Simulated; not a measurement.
Clean, relaxed (111) surface of YN, space group Fm-3m (No. 225) (top face towards +c; atoms held fixed, by place in the list: 1, 2, 3):

```yaml
crystal:
  lattice:
    - [3.43393, 0.00000, 0.00000]
    - [-1.71697, 2.97387, 0.00000]
    - [0.00000, 0.00000, 24.00948]
  atoms:
    - { symbol: N, position: [0.33333, 0.66667, 0.35403] }
    - { symbol: Y, position: [0.66667, 0.33333, 0.41242] }
    - { symbol: N, position: [0.00000, 0.00000, 0.47081] }
    - { symbol: Y, position: [0.33333, 0.66667, 0.52458] }
    - { symbol: N, position: [0.66667, 0.33333, 0.59113] }
    - { symbol: Y, position: [0.00000, 0.00000, 0.63975] }
```

Method: DFT PBEsol, scalar-relativistic, plane waves, PAW. Settings: cutoff 420 eV, Γ-centred mesh 9×9×1 on the computed 6-atom cell, Gaussian smearing of 0.05 eV; no spin polarisation. A dipole correction removes the field between periodic images along c.

CO is adsorbed on the top face, one adsorbate per 10.2 Å², and relaxed from 3 starting sites (fractions of a and b). E_ads counts from the clean slab and the free adsorbate (spin-polarised where it has unpaired electrons); negative means bound. Heights count from the highest slab atom after relaxation. Δφ is the top face's. Δp counts per cell along +c. Bonded neighbours lie within 1.25 times the sum of covalent radii (1.35 for H) and, on that scale, within 12 % of the closest. With the adsorbate the cell is lengthened along c to keep the vacuum.

| start | ends at | E_ads (eV) | height (Å) | shortest contact | Δφ (eV) | Δp (e·Å) | whole? |
| --- | --- | --- | --- | --- | --- | --- | --- |
| top (Y) at (0.00, 0.00) | (0.00, 0.00), 1 bonded neighbour (Y) | -1.13 | 2.41 | C–Y 2.41 Å | +1.30 | -0.070 | yes |
| hollow (Y-Y-Y) at (0.33, 0.67) | (0.33, 0.67), 3 bonded neighbours (Y) | -1.63 | 1.73 | C–Y 2.63 Å | +1.16 | -0.061 | yes |
| bridge (Y-Y) at (0.50, 0.00) | (0.33, 0.67), 3 bonded neighbours (Y) | -1.63 | 1.73 | C–Y 2.63 Å | +1.16 | -0.061 | yes |


Each end is the local minimum or symmetric point that its start leads to. This ideal cut is polar: the work functions of its two faces differ by 3.7 eV. Real polar faces reconstruct or get covered, and then bind electron donors or acceptors far more weakly. The slab is only 7.0 Å thick, so the energies aren't converged with thickness.

Wall time of the runs, where recorded: PBEsol cell relaxation (2 atoms), 3.4 s on 2 threads of Intel Xeon 6975P-C (Granite Rapids); PBEsol relaxation (5 runs, 2 to 8 atoms), 42 s to 6.2 min each on one thread (processor not recorded). Each time covers all that its run computed. Some hosts were shared, and the program was a development build.
